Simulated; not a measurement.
A relaxation computed with an electronic-structure code, from input to last step.

```yaml
crystal:
  lattice:
    - [-2.0245, 2.0245, 7.629]
    - [2.0245, -2.0245, 7.629]
    - [2.0245, 2.0245, -7.629]
  atoms:
    - { symbol: "Y", position: [0.333, 0.333, 0.0] }
    - { symbol: "Y", position: [0.667, 0.667, 0.0] }
    - { symbol: Ti, position: [0.5, 0.0, 0.5] }
    - { symbol: Ti, position: [0.0, 0.5, 0.5] }
    - { symbol: Ge, position: [0.136, 0.136, 0.0] }
    - { symbol: Ge, position: [0.864, 0.864, 0.0] }
basis:
  ecutwfc: 420
kpoints:
  mp_grid: { grid: [6, 6, 6] }
hamiltonian:
  xc: pbe
scf:
  occupations: { method: gaussian, width: 0.1 }
  lower_state_search: "off"
output:
  forces: true
  stress: true
  eigenvalues: true
relax:
  adjacent_minimum: "off"
  f_tol: 0.04
  max_steps: 70
  cell: { stress_tol: 0.4 }
```

```bash
dft run input.yaml --threads 1 --pin off --max-ram 2560MiB --backend cpu --events-out ev --progress --plain --runs-dir out
```

Computed with an electronic-structure code, DFT PBE, scalar-relativistic, plane waves, PAW.

Of 5 frames 4 are shown, positions in Å and forces in eV/Å; the SCF threshold varies from step to step. Steps run on the plane waves of an earlier cell, with a Pulay correction in the pressure. The basis is chosen afresh for the last frame, the zero of the energies, and at times for earlier ones too; energy and pressure can step there, also at an unchanged geometry. Where two frames share a geometry here, they differ by under 2 meV/atom and 0.3 GPa.

```xyz
6
Lattice="-2.0245 2.0245 7.6290 2.0245 -2.0245 7.6290 2.0245 2.0245 -7.6290" Properties=species:S:1:pos:R:3:forces:R:3 pbc="T T T" step=1 free_energy_over_end_meV_per_atom=54.48 pressure_GPa=1.47
Y     0.0000    0.0000    5.0809    0.0000    0.0000   -0.5934
Y     0.0000    0.0000   10.1771    0.0000    0.0000    0.5934
Ti    0.0000    2.0245    0.0000    0.0000    0.0000    0.0000
Ti    2.0245    0.0000    0.0000    0.0000    0.0000    0.0000
Ge    0.0000    0.0000    2.0751    0.0000    0.0000   -1.1965
Ge    0.0000    0.0000   13.1829    0.0000    0.0000    1.1965
6
Lattice="-2.0366 2.0366 7.6952 2.0366 -2.0366 7.6952 2.0366 2.0366 -7.6952" Properties=species:S:1:pos:R:3:forces:R:3 pbc="T T T" step=2 free_energy_over_end_meV_per_atom=1.26 pressure_GPa=-0.78
Y     0.0000    0.0000    5.0097    0.0000    0.0000    0.1503
Y     0.0000    0.0000   10.3807    0.0000    0.0000   -0.1503
Ti    0.0000    2.0366    0.0000    0.0000    0.0000    0.0000
Ti    2.0366    0.0000    0.0000    0.0000    0.0000    0.0000
Ge    0.0000    0.0000    1.8956    0.0000    0.0000   -0.1060
Ge    0.0000    0.0000   13.4947    0.0000    0.0000    0.1060
6
Lattice="-2.0275 2.0275 7.6909 2.0275 -2.0275 7.6909 2.0275 2.0275 -7.6909" Properties=species:S:1:pos:R:3:forces:R:3 pbc="T T T" step=3 free_energy_over_end_meV_per_atom=0.16 pressure_GPa=0.33
Y     0.0000    0.0000    5.0263    0.0000    0.0000   -0.0081
Y     0.0000    0.0000   10.3554    0.0000    0.0000    0.0081
Ti    0.0000    2.0275    0.0000    0.0000    0.0000    0.0000
Ti    2.0275    0.0000    0.0000    0.0000    0.0000    0.0000
Ge    0.0000    0.0000    1.8750    0.0000    0.0000    0.0486
Ge    0.0000    0.0000   13.5068    0.0000    0.0000   -0.0486
6
Lattice="-2.0285 2.0285 7.7117 2.0285 -2.0285 7.7117 2.0285 2.0285 -7.7117" Properties=species:S:1:pos:R:3:forces:R:3 pbc="T T T" step=5 free_energy_over_end_meV_per_atom=0.00 pressure_GPa=-0.04
Y     0.0000    0.0000    5.0422    0.0000    0.0000   -0.0102
Y     0.0000    0.0000   10.3813    0.0000    0.0000    0.0102
Ti    0.0000    2.0285    0.0000    0.0000    0.0000    0.0000
Ti    2.0285    0.0000    0.0000    0.0000    0.0000    0.0000
Ge    0.0000    0.0000    1.8855    0.0000    0.0000   -0.0034
Ge    0.0000    0.0000   13.5380    0.0000    0.0000    0.0034
```

Time: 69 s on 1 thread of Arm Neoverse V1, on a shared host, peak memory 0.48 GiB.

The k mesh is coarse. Spin polarisation was left out, and a magnetic state may lie lower.